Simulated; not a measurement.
Monolayer Mo2TiC2O2 (ordered double-metal MXene-type, P-3m1 in the vacuum cell, 7 atoms) under equal strain ε along x and y, atoms relaxed, DFT-r²SCAN+D4 with PAW potentials. Strained cells keep size and symmetry, so buckling is not allowed; words on stability below refer to the unstrained layer.

| ε (%) | tension xx (N/m) |
|---|---|
| -4 | -32.84 |
| -2 | -15.09 |
| 0 | 0.01 |
| 2 | 12.75 |
| 4 | ? |

Fit the shown tensions and predict the withheld one.

A parabola gives σ = 0.05 + 696.7ε + (-3131)ε² N/m, whose slope estimates C11 + C12. At ε = 0.04 that is 22.91 N/m. The run itself gave 23.25 N/m.

The layer was typed in or built on a layer type; whether it exists free-standing was not checked. Symmetry was held in the r²SCAN+D4 relaxation; whether a distortion lowers the energy is not shown. No spin polarisation was allowed. No Hubbard U is applied. Without spin polarisation and U, an open-shell compound can come out a false metal.

Potentials: the later of the program's two PAW sets.
